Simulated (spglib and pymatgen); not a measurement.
Simulated powder pattern, Cu Kα, λ = 1.54184 Å (kinematic, ideal powder, no thermal factors, no anomalous dispersion; the 14 strongest lines at most, above 1 %, up to 2θ = 90°):

```csv
2θ (°),I/Imax (%)
12.08,46
24.31,17
28.91,45
29.56,13
34.36,100
42.54,65
49.80,13
51.24,36
57.49,9.5
58.61,12
63.16,17
68.72,15
74.25,23
85.55,15
```

### Question
To which candidate does the pattern belong?
A. TiTe2, P-3m1 (No. 164), a = b = 3.8242 Å, c = 6.7183 Å, α = β = 90.00°, γ = 120.00°
B. Te2Mo, P6₃/mmc (No. 194), a = b = 3.5656 Å, c = 14.6478 Å, α = β = 90.00°, γ = 120.00°
C. TePb, Fm-3m (No. 225), a = b = c = 6.5418 Å, α = β = γ = 90.00°
D. MgTe, F-43m (No. 216), a = b = c = 6.4640 Å, α = β = γ = 90.00°

### Answer
B, Te2Mo, P6₃/mmc (No. 194), a = b = 3.5656 Å, c = 14.6478 Å, α = β = 90.00°, γ = 120.00°

Other candidates: MgTe, DFT-relaxed, Materials Project mp-13033; TiTe2, DFT-relaxed, Materials Project mp-1907; TePb, DFT-relaxed, Materials Project mp-19717.

Structure: Materials Project mp-602, relaxed with DFT. (spglib and pymatgen; tolerance 0.01 Å.)
